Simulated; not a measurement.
A starting guess for Al2Au:

```yaml
crystal:
  lattice:
    - [-1.67144, 1.67144, 4.09091]
    - [1.67144, -1.67144, 4.09091]
    - [1.67144, 1.67144, -4.09091]
  atoms:
    - { symbol: Au, position: [0.00000, 0.00000, 0.00000] }
    - { symbol: Al, position: [0.33530, 0.33530, 0.00000] }
    - { symbol: Al, position: [0.66470, 0.66470, 0.00000] }
```

Q: What pressure and largest force component does plane-wave PAW PBEsol find here?

A: 10.1 GPa and 0.03 eV/Å.

Q: Cell and atoms are relaxed under the start's symmetry. What changes?

A: The volume grows by 9.6 % and the energy changes by -110 meV/atom; space group I4/mmm. Structure at the end of this first relaxation, on a 14×14×14 k-mesh:
```yaml
crystal:
  lattice:
    - [-1.80809, 1.80809, 3.83177]
    - [1.80809, -1.80809, 3.83177]
    - [1.80809, 1.80809, -3.83177]
  atoms:
    - { symbol: Au, position: [0.00000, 0.00000, 0.00000] }
    - { symbol: Al, position: [0.33569, 0.33569, 0.00000] }
    - { symbol: Al, position: [0.66431, 0.66431, 0.00000] }
```

The cell is a constructed one: a structure type filled with these elements; neither database checked (COD, Materials Project) lists it. COD files the formula under space group No. 225. Its standing as an ambient phase is unchecked. The PBEsol relaxation kept the symmetry of its start; whether a distortion lowers the energy is not shown. Spin–orbit coupling is left out wherever it is not named.

Potentials: the earlier of the program's two PAW sets. The files were generated under PBE; for other functionals the program regenerates the frozen cores, and for LDA and PBEsol the local potential too.
